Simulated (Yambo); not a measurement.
Input:

```
Ag2HgS2
1.0
    4.19811     0.00000     0.00000
    0.00000     7.98015     0.00000
   -2.36036     0.00000     6.40178
S Ag Hg
4 4 2
Cartesian
  2.77463   6.98439   1.69833
 -0.93687   0.99576   4.70345
  0.24331   2.99431   1.50256
  1.59445   4.98584   4.89922
  1.65133   1.19782   2.57575
  0.18642   6.78233   3.82602
  1.36660   5.18790   0.62513
  0.47116   2.79225   5.77664
 -1.18018   3.99008   3.20089
  0.00000   0.00000   0.00000
```

Workflow: norm-conserving PBEsol (Quantum ESPRESSO, 82 Ry, without SOC), then G0W0 in Yambo (4×1×2 Γ-centred k mesh, bands 25 to 264 and a 6 Ry block in the screening, 264 bands in G with the Bruneval-Gonze terminator, plasmon pole fitted at 27.2 eV).

Question: Give the PBEsol and G0W0 gaps between the band edges found on this mesh, and say where the edges lie.

Answer: Edges: Γ → Γ. PBEsol: 0.35 eV; G0W0: 0.86 eV. Nearest settings tried, and what they do to the gap: 186 bands in W, 186 bands in G: +34 meV; 5 Ry block (263 vectors against 357): -13 meV; 2×1×1 mesh: -44 meV. So the settings aren't converged at that level. The k mesh is coarse. Without spin-orbit coupling, band edges of such heavy elements can be off by tenths of an eV. So small a PBEsol gap in heavy elements may be inverted, where one-shot corrections to single bands mislead.

Geometry of the Materials Project entry, not relaxed at this level.
